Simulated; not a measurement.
Computed with DFT PBE, scalar-relativistic, plane waves, PAW. No spin polarisation.

A search for In2GeO3 relaxed 26 candidates briefly (structure types from databases with the species swapped, cells proposed by chemical analogy and random cells on Wyckoff sites, of up to 12 atoms) and refined the best few, then tested the leader with random kicks.

Energies over the elements count from the elements' standard structures at the same level (O₂ as a molecule), with no fitted energy shifts.

Q: What is the best cell found for In2GeO3?

A: Space group Cmc2_1 (No. 36), orthorhombic, a = 15.680 Å, b = 5.480 Å, c = 5.137 Å. In is surrounded by 2 O at 2.30–2.39 Å; around Ge lie 4 O at 1.75–1.84 Å; O on a site of symmetry m is surrounded by 2 Ge at 1.83–1.84 Å; around O on a site of symmetry 1 lie 1 Ge at 1.75 Å and 2 In at 2.30–2.39 Å. It came from a cell proposed by chemical analogy (Cmc2_1). The next of the refined candidates lies 35 meV/atom higher. Its energy over the elements is −1.168 eV/atom, and it has a gap of 1.34 eV on the mesh. Its phonons weren't computed. With its atoms moved at random it came back.

```yaml
crystal:
  lattice:
    - [7.84021, -2.74006, 0.00000]
    - [7.84021, 2.74006, 0.00000]
    - [0.00000, 0.00000, 5.13730]
  atoms:
    - { symbol: In, position: [0.45144, 0.87714, 0.51074] }
    - { symbol: In, position: [0.12286, 0.54856, 0.51074] }
    - { symbol: In, position: [0.54856, 0.12286, 0.01073] }
    - { symbol: In, position: [0.87714, 0.45144, 0.01073] }
    - { symbol: Ge, position: [0.18902, 0.81098, 0.98169] }
    - { symbol: Ge, position: [0.81098, 0.18902, 0.48169] }
    - { symbol: O, position: [0.88532, 0.11468, 0.82969] }
    - { symbol: O, position: [0.11468, 0.88532, 0.32969] }
    - { symbol: O, position: [0.76100, 0.43108, 0.40358] }
    - { symbol: O, position: [0.43108, 0.76100, 0.90358] }
    - { symbol: O, position: [0.56892, 0.23900, 0.40358] }
    - { symbol: O, position: [0.23900, 0.56892, 0.90358] }
```

It is the lowest that this search found, not a proven ground state; larger cells weren't tried, and a mixture of other phases may lie lower. Weakly bound directions are ill-defined at this level, which has no dispersion term. Kohn–Sham gaps at this level usually fall short of measured ones. The runs of the search kept here took about 180 CPU minutes on Arm Neoverse V2, a shared host. Some types were kept out of the candidates beforehand, so the set may lack a known form.
